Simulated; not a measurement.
## LaZn: relaxation

The input file (plane waves):

```yaml
crystal:
  lattice:
    - [3.573673, 0.0, 0.0]
    - [0.0, 3.573673, 0.0]
    - [0.0, 0.0, 3.573673]
  atoms:
    - { symbol: Zn, position: [0.0, 0.0, 0.0] }
    - { symbol: La, position: [0.5, 0.5, 0.5] }
  symmetry: { tolerance: 0.0003 }
kpoints:
  mp_grid: { grid: [9, 9, 9], shift: [0, 0, 0] }
magnetization:
  spin_polarized: false
scf:
  occupations: { method: fermi_dirac }
  lower_state_search: "off"
hamiltonian:
  pseudopotentials: { kind: paw }
  xc: pbesol
basis:
  ecutwfc: 420
  fft_grid_basis: typed
relax:
  max_steps: 40
  cell: { p_target: 0.0 }
output:
  forces: true
  stress: true
  eigenvalues: true
  bader: true
  populations: true
  elf: true
  write_potential: true
  volumetric_format: npy
  dos:
    e_range: [-12, 8]
    de: 0.05
    projected: { site_lists: { La: [La], Zn: [Zn] } }
  write_density: true
checkpoint:
  read: saved_state
```

Run with:

```bash
dft run input.yaml --threads 2 --pin off --max-ram 2560MiB --backend cpu --events-out ev --progress --plain --runs-dir out
```

Origin of the cell: a known structure type with other elements, at an estimated volume, so it need not be a known compound.

The smearing width isn't typed, so it takes its default of 0.1 eV.

The saved state is a converged single point of the same cell.

Steps («new basis» is an SCF on plane waves selected anew at the same cell):

```tsv
step	ΔF (meV/atom)	max force component (eV/Å)	P (GPa)	volume (Å³)	SCF iterations	step was
1	0.0	0.000	6.27	45.64	6	accepted
2	-36.4	0.000	-1.87	52.35	7	accepted
3	-42.3	0.000	-0.26	50.64	6	accepted
4	-42.4	0.000	0.01	50.37	4	accepted
5	-42.9	0.000	0.03	50.37	7	new basis
```

Step 1, with forces in eV/Å:

```xyz
2
Lattice="3.574 0.000 0.000 0.000 3.574 0.000 0.000 0.000 3.574" Properties=species:S:1:pos:R:3:forces:R:3 pbc="T T T" step=1
Zn    0.000    0.000    0.000    0.000    0.000    0.000
La    1.787    1.787    1.787    0.000    0.000    0.000
```

Step 2, with forces in eV/Å:

```xyz
2
Lattice="3.741 0.000 0.000 0.000 3.741 0.000 0.000 0.000 3.741" Properties=species:S:1:pos:R:3:forces:R:3 pbc="T T T" step=2
Zn    0.000    0.000    0.000    0.000    0.000    0.000
La    1.870    1.870    1.870    0.000    0.000    0.000
```

Step 3, with forces in eV/Å:

```xyz
2
Lattice="3.700 0.000 0.000 0.000 3.700 0.000 0.000 0.000 3.700" Properties=species:S:1:pos:R:3:forces:R:3 pbc="T T T" step=3
Zn    0.000    0.000    0.000    0.000    0.000    0.000
La    1.850    1.850    1.850    0.000    0.000    0.000
```

Step 5, with forces in eV/Å:

```xyz
2
Lattice="3.693 0.000 0.000 0.000 3.693 0.000 0.000 0.000 3.693" Properties=species:S:1:pos:R:3:forces:R:3 pbc="T T T" step=5
Zn    0.000    0.000    0.000    0.000    0.000    0.000
La    1.847    1.847    1.847    0.000    0.000    0.000
```

| Item | Value |
| --- | --- |
| Free energy lowered by | 42.9 meV/atom |
| Volume change | 10.37 % |
| Final pressure | 0.03 GPa |
| Relaxation steps listed | 5 |
| Formation energy (elements under the same functional, gases as molecules, uncorrected) | -0.271 eV/atom |

Caveats: no moments, though an odd count or open d shells may carry them; no spin-orbit coupling, though heavy elements are present; the relaxation held the start's symmetry, so the end may be a saddle point.

The run took 11 s on 2 threads of Arm Neoverse V1, with other jobs on the host, peak memory 0.37 GiB, from a saved density.
